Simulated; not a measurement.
HPbBrO in space group Pnma (No. 62; H on 4c, Pb on 4c, Br on 4c, O on 4c) at seven volumes, the unnamed program at the r²SCAN+D4 level (PAW), shape and atoms relaxed at each. One row is withheld.

```tsv
V (Å³/atom)	P (GPa)	gap on the k-mesh (eV)
17.252	3.96	3.55
17.821	?	?
18.390	1.06	3.62
18.959	0.00	3.63
19.527	-0.50	3.64
20.096	-1.14	3.63
20.665	-1.96	3.64
```

Problem. Fit the shown pressures and predict the withheld one.

Solution. P = (3/2)B₀(x^(7/2) − x^(5/2))[1 + (3/4)(B′ − 4)(x − 1)] with x = (V₀/V)^(2/3). Least squares on the six rows gives V₀ = 19.046 Å³/atom, B₀ = 28.9 GPa, B′ = 6.47. These are rough fit parameters: the table has zero pressure at 18.959 Å³/atom, not at the fitted V₀, and on the expanded side the pressure falls in growing steps, which this curve doesn't follow. At V = 17.821, x = 1.0453 and P = 2.38 GPa. The run itself gave 2.37 GPa.

Problem. Do the same for the gap.

Solution. A parabola in y = ln(V/V₀) gives E_g = 3.63 + (0.4)y + (-4)y² eV; at y = -0.0665 that is 3.59 eV. The run gave 3.60 eV.

The first step of the workflow began from a Materials Project structure, measured or hypothetical; the Crystallography Open Database copy checked does not list it. Its standing as an ambient phase is unchecked. Symmetry was held in the r²SCAN+D4 relaxation; of distortions, only those at the zone centre were tested. Spin–orbit coupling is left out wherever it is not named.

Potentials: the later of the program's two PAW sets.
